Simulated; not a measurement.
The cell whose phonons are given is a generated cell of Si2Ni: the first start was made by placing the elements on the sites of a structure type, and the end was not matched to a known phase here, so it may be hypothetical. Known forms of Si2Ni include space group No. 225.

Phonons of a relaxed structure of Si2Ni by density-functional perturbation theory (low response-accuracy setting, no LO–TO term) at Γ and zone-boundary points with q components 0 or ½ of the primitive reciprocal vectors. Calculation: PBE (plane waves to 420 eV, PAW, scalar-relativistic). Γ-centred k-mesh 14×14×8, Fermi–Dirac smearing 0.05 eV. The values are rounded to 5 cm⁻¹; in metals and narrow-gap cells they move by 10 % and more with mesh and smearing.

```
Si2Ni
1.0
    3.52938     0.00000     0.00000
    0.00000     3.52938     0.00000
    0.00000     0.00000     6.23738
Si Ni
4 2
Direct
  0.00000   0.00000   0.00000
  0.50000   0.50000   0.00000
  0.50000   0.00000   0.38137
  0.00000   0.50000   0.61863
  0.50000   0.00000   0.75239
  0.00000   0.50000   0.24761
```

Space group P4/nmm (No. 129).

```tsv
q	wavenumbers (cm⁻¹; i marks imaginary)
Γ	0 (×3), 100 (×2), 120 (×2), 125 (×2), 205, 210, 235 (×2), 305, 320, 325, 405 (×2)
X (½, 0, 0)	25i (×2), 55 (×2), 90 (×2), 165 (×2), 175 (×2), 285 (×2), 310 (×2), 345 (×2), 385 (×2)
M (½, ½, 0)	95i (×2), 150 (×2), 155 (×2), 180 (×4), 215 (×2), 290 (×2), 310 (×2), 455 (×2)
Z (0, 0, ½)	50 (×2), 95 (×2), 110 (×4), 135, 175, 205, 240 (×2), 280, 305, 355, 410 (×2)
```

It is dynamically unstable: imaginary modes at X (½, 0, 0) (25i cm⁻¹), M (½, ½, 0) (95i cm⁻¹).

Following the mode at M (½, ½, 0) (one member of a degenerate set): The pattern moves Si by 1.00, Ni by 0.66 (largest amplitude of each element, relative to the largest of all) and lowers the symmetry to P2₁2₁2 (No. 18) in a cell of 12 atoms. On relaxation it does not go back: it reaches Pbcm (No. 57), 0.12 eV/atom below the parent; volume +0.5 %.

Space group Pbcm (No. 57); a = 5.9980 Å, b = 5.5834 Å, c = 4.6628 Å, α = 90.00°, β = 90.00°, γ = 90.00°

| atom | site | symmetry | x | y | z |
|---|---|---|---|---|---|
| Si | 4c | 2.. | 0.0836 | 0.2500 | 0.0000 |
| Si | 4d | ..m | 0.6177 | 0.4712 | 0.2500 |
| Ni | 4d | ..m | 0.2441 | 0.5814 | 0.2500 |

Following the mode at X (½, 0, 0) (one member of a degenerate set): The pattern moves Si by 1.00, Ni by 0.93 (largest amplitude of each element, relative to the largest of all) and lowers the symmetry to Pm (No. 6) in a cell of 12 atoms. On relaxation it does not go back: it reaches P2₁/m (No. 11), 0.06 eV/atom below the parent; volume +3.2 %.

```cif
data_Ni4Si8
_chemical_formula_sum 'Si8 Ni4'
_space_group_name_H-M_alt 'P21/m'
_space_group_IT_number 11
_space_group_name_Hall '-P 2yb'
_cell_length_a 6.13859
_cell_length_b 3.89670
_cell_length_c 6.70993
_cell_angle_alpha 90.000
_cell_angle_beta 92.146
_cell_angle_gamma 90.000
loop_
_atom_site_label
_atom_site_type_symbol
_atom_site_symmetry_multiplicity
_atom_site_Wyckoff_symbol
_atom_site_fract_x
_atom_site_fract_y
_atom_site_fract_z
_atom_site_occupancy
Si1 Si 2 e 0.92135 0.25000 0.13732 1
Si2 Si 2 e 0.09837 0.25000 0.64100 1
Si3 Si 2 e 0.39969 0.75000 0.13060 1
Si4 Si 2 e 0.63962 0.25000 0.47648 1
Ni1 Ni 2 e 0.24774 0.25000 0.97076 1
Ni2 Ni 2 e 0.26829 0.25000 0.34469 1
```

No spin polarisation in the result. A magnetic state may lie lower.
